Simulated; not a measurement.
CdSe (zinc blende, space group No. 216) under volume change, PBE in a plane-wave PAW code, scaled uniformly.

| V (Å³/atom) | E − E(relaxed) (meV/atom) | P (GPa) | gap on the k-mesh (eV) |
|---|---|---|---|
| 27.061 | 40.1 | 5.25 | 0.69 |
| 27.953 | 16.7 | 3.19 | 0.62 |
| 28.845 | 3.9 | 1.46 | 0.56 |
| 29.737 | 0.0 | -0.01 | 0.49 |
| 30.629 | 3.6 | -1.24 | 0.43 |
| 31.521 | 13.5 | -2.28 | 0.37 |
| 32.413 | 28.7 | -3.16 | 0.32 |

What does a third-order Birch–Murnaghan fit give for V₀, B₀ and B′?

V₀ = 29.73 Å³/atom, B₀ = 44.7 GPa, B′ = 4.7.

How does the gap respond to pressure near equilibrium?

dE_g/d ln V ≈ -2.1 eV, so dE_g/dP = −(dE_g/d ln V)/B₀ ≈ 46 meV/GPa (for the gap sampled on this mesh).

Space group F-43m (zinc blende). The cell was relaxed with PBE under the symmetry of its start; phonons on a q-mesh show no instability. Spin–orbit coupling is left out wherever it is not named.

Potentials: the later of the program's two PAW sets.
